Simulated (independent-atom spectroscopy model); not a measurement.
## X-ray reflectivity of GaP / MoSe₂ / Ir / Si

Calculated: specular X-ray reflectivity by Parratt recursion with Névot-Croce roughness and Henke factors; no beam divergence or background; θ is the grazing angle of incidence, not 2θ. Photon energy 17479.3 eV; layers from the top.

```tsv
layer	density (g/cm³)	thickness (nm)	roughness of its top (nm)
GaP	4.06	8.73	0.51
MoSe₂	5.93	19.3	0.19
Ir	20.6	5.49	0.12
Si	2.33	substrate	0.55
```

```tsv
θ (°)	log₁₀ R
0.06	-0.02
0.07	-0.02
0.08	-0.03
0.09	-0.03
0.1	-0.04
0.11	-0.05
0.12	-0.06
0.13	-0.08
0.14	-0.14
0.15	-0.29
0.16	-0.93
0.17	-0.54
0.18	-0.45
0.19	-0.55
0.2	-0.46
0.21	-0.37
0.22	-0.39
0.23	-0.50
0.24	-0.63
0.25	-0.58
0.26	-0.50
0.27	-0.51
0.28	-0.60
0.29	-0.77
0.3	-0.89
0.31	-0.89
0.32	-0.87
0.33	-0.93
0.34	-1.07
0.35	-1.26
0.36	-1.40
0.37	-1.46
0.38	-1.53
0.39	-1.69
0.4	-1.99
0.41	-2.36
0.42	-2.54
0.43	-2.53
0.44	-2.62
0.45	-2.81
0.46	-2.88
0.47	-2.76
0.48	-2.72
0.49	-2.86
0.5	-3.08
0.51	-2.91
0.52	-2.55
0.53	-2.34
0.54	-2.27
0.55	-2.31
0.56	-2.41
0.57	-2.47
0.58	-2.44
0.59	-2.38
0.6	-2.37
0.61	-2.43
0.62	-2.54
0.63	-2.61
0.64	-2.60
0.65	-2.56
```

The reflectivity stays below one half from 0.16° on. Away from its ends the grid shows 8 minima deeper than 0.02 in log₁₀ R, and log₁₀ R is -2.6 at 0.65°.
